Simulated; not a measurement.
The slice is one period of a {100} plane through atoms; its size isn't given.

Calculation: r2SCAN (plane waves to 500 eV, PAW, scalar-relativistic). Inside the PAW spheres the values are not all-electron values, and peaks at nuclei hang on which shells count as valence.

```
|@@@%#+-.     .-+#%@@|
|@@%#*=:.......:=*#%@|
|%%#*+-::.:::.::-+*#%|
|##*+=-::-----::-=+*#|
|++=--:--=====--:--=+|
|--:::--=+***+=--:::-|
|...::-=*##%##*=-::..|
|  ..-=+#%@@@%#+=-.. |
|  .:-=*#@@@@@#*=-:. |
|  .:-=*%@@@@@%*=-:. |
|  .:-=*#@@@@@#*=-:. |
|  ..-=+#%@@@%#+=-.. |
|...::-=*##%##*=-::..|
|--:::--=+***+=--:::-|
|++=--:--=====--:--=+|
|##*+=-::-----::-=+*#|
|%%#*+-::.:::.::-+*#%|
|@@%#*=:.......:=*#%@|
|@@@%#+-.     .-+#%@@|
|@@@%#+-.     .-+#%@@|
```
Scale: ten equal steps from -1.20 (start of ' ') to 0.88 (end of '@'), in the order ' .:-=+*#%@'. Values: log₁₀ of the valence density in e/Å³. The map has 20 points along u (one character each, u = 0 at the left) and 20 along v (v = 0 in the bottom row). The scale is logarithmic, as a density can span decades between atoms and voids.

```
|xxx@@#:       :#@@xx|
|xxx@@+.  ...  .+@@xx|
|@@@@#:  .-=-.  :#@@@|
|@@@#-  :+###+:  -#@@|
|%#+:  :+%%%%%+:  :+#|
|-:.  :+%@@@@@%+:  .:|
|    :+%@@@@@@@%+:   |
|   .+%@@xxxxx@@%+.  |
|  .-#%@@xxxxx@@%#-. |
|  .=#%@@xxxxx@@%#=. |
|  .-#%@@xxxxx@@%#-. |
|   .+%@@xxxxx@@%+.  |
|    :+%@@@@@@@%+:   |
|-:.  :+%@@@@@%+:  .:|
|%#+:  :+%%%%%+:  :+#|
|@@@#-  :+###+:  -#@@|
|@@@@#:  .-=-.  :#@@@|
|xxx@@+.  ...  .+@@xx|
|xxx@@#:       :#@@xx|
|xxx@@%-       -%@@xx|
```
Scale: ten equal steps from 0.03 (start of ' ') to 0.86 (end of '@'), in the order ' .:-=+*#%@'. Values: electron localisation function (ELF). The map has 20 points along u (one character each, u = 0 at the left) and 20 along v (v = 0 in the bottom row). Points within 0.5 Å of a nucleus are blanked (x), as the pseudised field means little there.

**Question.** Which relaxed crystal do these maps come from?
(A) hypothetical PdGe (rock salt)
(B) hypothetical YSi (rock salt)
(C) CaO (rock salt)
(D) MgO (rock salt)

**Answer.** C, CaO (rock salt). Atoms on the slice: Ca at (0.00, 0.00); O at (0.50, 0.50)

All were relaxed with their symmetry unable to fall. PdGe is run without spin polarisation. PdGe was placed on the rocksalt prototype; in this space group it isn't among the measured cells at hand, so it is a hypothetical phase, unless it forms under other conditions; the measured ambient cells at hand have space group No. 62. YSi is run without spin polarisation. YSi was placed on the rocksalt prototype; in this space group it isn't among the measured cells at hand, so it is a hypothetical phase, unless it forms under other conditions.
